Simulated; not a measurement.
CeC2:
Space group I4/mmm (No. 139); a = b = 3.7674 Å, c = 6.2974 Å, α = β = γ = 90.00°

| atom | site | symmetry | x | y | z |
|---|---|---|---|---|---|
| Ce | 2a | 4/mmm | 0.0000 | 0.0000 | 0.0000 |
| C | 4e | 4mm | 0.0000 | 0.0000 | 0.3965 |
(The calculation used a cell of 3 atoms; values per cell refer to that cell.)

Relaxed with r²SCAN.

Problem. Tabulate the valence density and the electron localisation function along the shortest Ce–C contact (2.50 Å), r²SCAN in a plane-wave PAW code.

Solution. 

```tsv
distance from Ce (Å)	density (e/Å³)	ELF
0.25	-1.61	0.13
0.37	0.81	0.51
0.50	2.24	0.78
0.62	2.50	0.86
0.75	2.04	0.87
0.87	1.40	0.81
1.00	0.89	0.65
1.12	0.59	0.40
1.25	0.45	0.27
1.37	0.42	0.33
1.50	0.49	0.58
1.62	0.65	0.82
1.75	0.90	0.91
1.87	1.25	0.92
2.00	1.66	0.89
2.12	1.97	0.76
2.25	2.00	0.42
```

The density is the valence pseudo-density with augmentation charge, so density and ELF within about 1 Å of a nucleus are not all-electron values. The negative density near Ce is an artefact of this construction: a true electron density is never negative.

The workflow started from an entry of the Crystallography Open Database (COD). Its standing as an ambient phase is unchecked. Symmetry was held in the r²SCAN relaxation; its stability against distortions is not shown here. The workflow began spin-polarised and lost its moments, so the structure and profile are those of a non-magnetic state. Real CeC2 has local 4f moments on Ce, and a magnetic state may lie lower. The cell computed holds one magnetic atom, so no antiferromagnetic order was within reach. The 4f shell is in the valence. No Hubbard U is applied. Scalar-relativistic: spin–orbit coupling is off unless named, which matters more the heavier the elements.

Potentials: the later of the program's two PAW sets.
